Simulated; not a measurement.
Mg (bcc (W type), Im-3m) at seven volumes, the unnamed program at the LDA level (PAW), scaled uniformly. One row is withheld.

```json
[
 {"V (Å³/atom)": "19.651", "P (GPa)": "4.39"},
 {"V (Å³/atom)": "20.299", "P (GPa)": "2.70"},
 {"V (Å³/atom)": "20.947", "P (GPa)": "1.25"},
 {"V (Å³/atom)": "21.595", "P (GPa)": "0.00"},
 {"V (Å³/atom)": "22.243", "P (GPa)": "?"},
 {"V (Å³/atom)": "22.891", "P (GPa)": "-1.98"},
 {"V (Å³/atom)": "23.538", "P (GPa)": "-2.76"}
]
```

Task: Fit the shown pressures and predict the withheld one.

Result: Third-order Birch–Murnaghan: P = (3/2)B₀(x^(7/2) − x^(5/2))[1 + (3/4)(B′ − 4)(x − 1)] with x = (V₀/V)^(2/3). Least squares on the six rows gives V₀ = 21.597 Å³/atom, B₀ = 38.30 GPa, B′ = 4.11. At V = 22.243, x = 0.9805 and P = -1.06 GPa. The run itself gave -1.07 GPa.

The first step of the workflow began from a Materials Project structure, measured or hypothetical; the Crystallography Open Database copy checked does not list it. It is not the phase usual at ambient conditions (space group No. 194). Symmetry was held in the LDA relaxation. At this level the phase is mechanically unstable.

Potentials: the earlier of the program's two PAW sets. The files were generated under PBE; for other functionals the program regenerates the frozen cores, and for LDA and PBEsol the local potential too.
